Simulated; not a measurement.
According to PBE in a plane-wave PAW code, YTiGe in the tetragonal phase (P4/nmm; Y on 2c, Ti on 2a, Ge on 2c) relaxes to a = 4.062 Å, c = 7.688 Å. Against the elements it lies at -0.72 eV/atom, with no fitted shifts.

Electronic character: metallic (no gap). The magnetic state found is ferrimagnetic. The net moment is 0.08 μB per atom.

The first step of the workflow began from a Materials Project structure, measured or hypothetical; the Crystallography Open Database files this formula in space group No. 129, but the cells were not matched. Whether it is the stable phase at ambient conditions was not checked. Symmetry was held in the PBE relaxation, as lowered by the spin order; its stability against distortions is not shown here. Magnetic state: ferrimagnetic, the only order run, not a proven ground state. The references are the lowest solids computed at this level, not always the standard phases. Scalar-relativistic: spin–orbit coupling is off unless named, which matters more the heavier the elements.

Potentials: the earlier of the program's two PAW sets.
